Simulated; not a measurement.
SnO with Zn replacing Sn: gradients before and after relaxing the atoms

Start: a supercell of SnO (space group P4/nmm) built from a computed structure from the Materials Project (it need not be an observed phase), with all atoms left at the host's positions.

Space group P4mm (No. 99); a = 7.6274, c = 9.7738 Å.

```csv
site,Wyckoff,site symmetry,x,y,z
Zn,1a,4mm,0.0000,0.0000,0.1177
Sn2,1a,4mm,0.0000,0.0000,0.6177
Sn3,2c,2mm.,0.0000,0.5000,0.1177
Sn4,2c,2mm.,0.0000,0.5000,0.6177
Sn7,1b,4mm,0.5000,0.5000,0.1177
Sn8,1b,4mm,0.5000,0.5000,0.6177
Sn9,4d,..m,0.2500,0.7500,0.3823
Sn10,4d,..m,0.2500,0.7500,0.8823
O17,4e,.m.,0.2500,0.0000,0.0000
O18,4e,.m.,0.2500,0.0000,0.5000
O19,4f,.m.,0.2500,0.5000,0.0000
O20,4f,.m.,0.2500,0.5000,0.5000
```

One atom of each set is listed.

Computed with an electronic-structure code: DFT, PBE, plane waves and PAW, scalar-relativistic, 420 eV cutoff, Γ-centred 3×3×2 k-points, Fermi–Dirac smearing 0.01 eV.

The largest force at the start is 1.8 eV/Å. Relaxing the ions at fixed cell moves them by 0.557 Å at most (atom 1, Zn) and 0.106 Å rms.

```tsv
site	moved (Å)	first shell before	first shell after	V_zz before (10²¹ V/m²)	η before
Zn	0.557	4 O at 2.23 Å	4 O at 2.02 Å	2.43	0.00
Sn2	0.060	4 O at 2.23 Å	4 O at 2.24 Å	-17.04	0.00
Sn3	0.055	4 O at 2.23 Å	4 O at 2.23–2.24 Å	-18.71	0.22
Sn4	0.029	4 O at 2.23 Å	4 O at 2.23–2.25 Å	-16.94	0.04
Sn7	0.074	4 O at 2.23 Å	4 O at 2.23 Å	-17.94	0.00
Sn9	0.030	4 O at 2.23 Å	4 O at 2.24 Å	-16.82	0.01
Sn10	0.030	4 O at 2.23 Å	4 O at 2.23 Å	-17.08	0.07
O17	0.025	3 Sn at 2.23 Å, 1 Zn at 2.23 Å	1 Zn at 2.02 Å, 3 Sn at 2.23 Å	2.46	0.86
O18	0.034	4 Sn at 2.23 Å	4 Sn at 2.23–2.24 Å	-0.13	0.10
O20	0.031	4 Sn at 2.23 Å	4 Sn at 2.24–2.25 Å	-0.51	0.50
```

Question: What are V_zz and η after the relaxation?

Answer: 

```csv
site,V_zz after,η after,change of V_zz
Zn,15.01,0.00,+12.58
Sn2,-17.97,0.00,-0.93
Sn3,-17.87,0.01,+0.84
Sn4,-17.41,0.16,-0.47
Sn7,-18.56,0.00,-0.62
Sn9,-17.65,0.03,-0.83
Sn10,-17.05,0.06,+0.03
O17,0.73,0.31,-1.73
O18,0.54,0.70,–
O20,-0.64,0.75,-0.13
```

The largest change of V_zz along a kept axis is on Zn, from 2.43 to 15.01. Where |V_zz| stays above 0.1 and the axes keep their order, η moves most on O17, from 0.86 to 0.31. On O18 the largest principal value lies along another axis in the second run, so the two V_zz can't be compared directly. The table leaves out 2 of the 12 sites, with |V_zz| up to 17.21; their tensors move by 0.33 at most along any direction. The statements above cover all sites. The host's own positions weren't relaxed first, so part of the change far from the defect can be the host's relaxation.

The defect repeats with the cell of 32 atoms, so it feels its images: sites between two images don't show the values beside a lone defect, and zeros or small values of η there can come from the images' arrangement. O and Sn carry a gradient in the pure host already, so the values there aren't the defect's effect alone. Without spin–orbit coupling (the program notes it for Sn) the gradients can shift by some per cent, and by up to a factor of two, as the program warns. With a gap of 0.5 eV on this mesh, small gradients can still move by 0.1 × 10²¹ V/m² or more as the k-mesh gets denser.
Before: The neighbours have not yet relaxed around the defect (largest force 1.8 eV/Å), so a real crystal will differ.
After: The relaxation keeps the site symmetry 4mm of the start, so the impurity can move only along its axis; a start off the site could end lower.

Of two timed runs behind this (inputs of 32 atoms), the shorter took 2.6 min of wall time and the longer 8.2 min, on one thread of Arm Neoverse V1. Launch command: `dft run input.yaml --threads 1 --pin off --max-ram 3072MiB --backend cpu --events-out ev --progress --plain --runs-dir out`. The machines were shared, and the program was a development build.
